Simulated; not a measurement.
# Calculated ¹⁹¹Ir nuclear quadrupole resonance for Ca₄IrN₄

Cell: a Materials Project structure (computed, not necessarily an observed phase), taken as it stands.

Space group P-1 (No. 2); a = 5.9902, b = 6.1526, c = 8.3832 Å, α = 88.79°, β = 72.28°, γ = 70.34°.

```
site  Wyckoff  site symmetry       x       y       z
 Ca1       2i              1  0.7426  0.7823  0.8498
 Ca3       2i              1  0.2029  0.7230  0.0132
 Ca5       2i              1  0.0497  0.7337  0.4300
 Ca7       2i              1  0.5752  0.2115  0.3799
  Ir       2i              1  0.6129  0.7096  0.2396
 N11       2i              1  0.2950  0.9821  0.3752
 N13       2i              1  0.7416  0.9470  0.1203
 N15       2i              1  0.4104  0.5092  0.2102
 N17       2i              1  0.1587  0.5336  0.6815
```

One atom of each set is listed.

Computed with an electronic-structure code: DFT, PBE, plane waves and PAW, scalar-relativistic, collinear spin, 420 eV cutoff, Γ-centred 6×6×4 k-points, Fermi–Dirac smearing 0.05 eV. Start moments as typed (μB): 1 on each Ir, none on the rest.

¹⁹¹Ir: I = 3/2, Q = 816.0 mb (year-2017 value). Static lattice, zero field.

Task: At which frequencies do the ¹⁹¹Ir NQR lines lie?

Result: For I = 3/2 there is one line, ν = (|C_Q|/2)(1 + η²/3)^½.

| site | atoms | V_zz (10²¹ V/m²) | C_Q (MHz) | η | line frequencies (MHz) |
| --- | --- | --- | --- | --- | --- |
| Ir | 2 | 25.3 | 500 | 0.97 | 286.5 |

Task: And for ¹⁹³Ir (I = 3/2, Q = 751.0 mb) on Ir?

Result: C_Q scales with Q to 460 MHz, with lines at 263.7 MHz.

The run finds no gap above 0.1 eV (a metal, or nearly one), so the gradients can move by 10 % or more with the k-mesh. Spin–orbit coupling is left out, which by the program's warning shifts gradients at and beside heavy atoms such as Ir by some per cent, and by up to a factor of two. Semilocal functionals make gaps too small and can close them, so the real compound need not be a metal. The start moments die out, and the run ends without spin.

Run time: the run behind this (18 atoms in its input) took 2.9 min of wall time on 2 threads of Intel Xeon 6975P-C (Granite Rapids), with a peak memory of 2.5 GiB. Launch command: `dft run input.yaml --threads 2 --pin off --max-ram 5120MiB --backend cpu --events-out ev --progress --plain --runs-dir out`. The host was shared, and the program was a development build.
